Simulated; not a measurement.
BiTe: what a change does to the field gradients

Base: an entry of the Crystallography Open Database (COD), its atoms then relaxed with PBE in this cell.

```xyz
12
Lattice="4.4220 0.0000 0.0000 -2.2110 3.8296 0.0000 0.0000 0.0000 24.0500" Properties=species:S:1:pos:R:3 pbc="T T T"
Bi    0.0000    0.0000    3.0006
Bi    0.0000    0.0000   21.0494
Bi    0.0000    2.5530    7.0134
Bi    2.2110    1.2765   17.0366
Bi    2.2110    1.2765   11.1821
Bi    0.0000    2.5530   12.8679
Te    0.0000    2.5530    1.2889
Te    2.2110    1.2765   22.7611
Te    2.2110    1.2765    5.0197
Te    0.0000    2.5530   19.0303
Te    0.0000    0.0000    8.7447
Te    0.0000    0.0000   15.3053
```

Atoms are numbered from 1 in the order listed; like atoms form one site, named after its first atom.

All values are calculated (DFT, PBE, plane waves and PAW, scalar-relativistic, 420 eV cutoff, Γ-centred 11×11×2 k-points, Fermi–Dirac smearing 0.05 eV), not measured.

Gradients in 10²¹ V/m²:

```csv
site,atoms,V_zz base,η base,V_zz variant,η variant
Bi1,"1, 2",0.77,0.00,1.03,0.00
Bi3,"3, 4",2.62,0.00,3.09,0.00
Bi5,"5, 6",6.26,0.00,5.46,0.00
Te7,"7, 8",-1.35,0.00,-2.19,0.00
Te9,"9, 10",8.10,0.00,9.50,0.00
Te11,"11, 12",0.40,0.00,0.83,0.00
```

Problem. Which change was made?
A. z stretched by 3 %, ions relaxed
B. volume scaled by 1.06, ions relaxed
C. volume scaled by 0.98, ions relaxed
D. z compressed by 1 %, ions relaxed

Solution. A. The largest change of V_zz is on Te9, from 8.10 to 9.50. In per cent, |V_zz| changes by -13 to +34 on Bi, +17 to +63 on Te (all sites that start above 0.5).

Spin–orbit coupling is left out, which by the program's warning shifts gradients at and beside heavy atoms such as Bi by some per cent, and by up to a factor of two.
For the base: With a gap of 0.16 eV under a smearing of 0.05 eV the band edges are partly filled, so small gradients can hang on the smearing and the k-mesh.
For the variant: With a gap of 0.11 eV under a smearing of 0.05 eV the band edges are partly filled, so small gradients can hang on the smearing and the k-mesh.

Time and hardware: 5 timed runs behind this (inputs of 12 atoms) took 57 s to 1.9 min of wall time each (median 97 s), on 4 threads of Intel Xeon Platinum 8259CL (Skylake/Cascade Lake). Launch command: `dft run input.yaml --threads 4 --pin off --max-ram 8192MiB --backend cpu --events-out ev --progress --plain --runs-dir out`. The hosts were shared with other jobs. The program was a development build.
